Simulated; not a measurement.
Relaxed ZrS2 (CdI2 type):

```yaml
crystal:
  lattice:
    - [3.63477, 0.00000, 0.00000]
    - [-1.81739, 3.14780, 0.00000]
    - [0.00000, 0.00000, 5.72022]
  atoms:
    - { symbol: Zr, position: [0.00000, 0.00000, 0.00000] }
    - { symbol: S, position: [0.33333, 0.66667, 0.25532] }
    - { symbol: S, position: [0.66667, 0.33333, 0.74468] }
```

Scan: atom 1 (Zr, nearest neighbour S at 2.557 Å; its periodic images, 3.6 Å or more away, move with it) is displaced along Cartesian x, direction (1.000, 0.000, 0.000) in Cartesian axes, by s. The other atoms stay.

These are PBE-D3(BJ) (plane waves to 420 eV, PAW, scalar-relativistic) values and carry that method's errors. k mesh 8×8×5 (Γ-centred), Fermi-Dirac smearing 0.05 eV. Energies are smeared free energies. ZrS2 is run without spin polarisation. ZrS2 was relaxed with its symmetry unable to fall. ΔE is measured from the undisplaced structure.

Successive frames, forces in eV/Å:

| frame | ΔE (meV/cell) | F on Zr1 | F on S2 | F on S3 |
|---|---|---|---|---|
| s = 0.000 Å | 0 | (0.000, 0.000, 0.000) | (0.000, 0.000, -0.002) | (0.000, 0.000, 0.002) |
| s = -0.102 Å | 18 | (0.383, 0.000, 0.000) | (-0.191, -0.052, 0.064) | (-0.191, 0.052, -0.064) |
| s = -0.204 Å | 85 | (0.976, 0.000, 0.000) | (-0.488, -0.211, 0.265) | (-0.488, 0.211, -0.265) |

Task: What are the energy and the forces in the next frame, s = -0.306 Å?

Result: ΔE (meV/cell) = 228.

| atom | Fx | Fy | Fz |
|---|---|---|---|
| Zr1 | 1.872 | 0.000 | 0.000 |
| S2 | -0.936 | -0.487 | 0.603 |
| S3 | -0.936 | 0.487 | -0.603 |

(For displaced atoms, the force is minus the slope of the energy, and its curvature is a force constant, which sets phonon frequencies.)
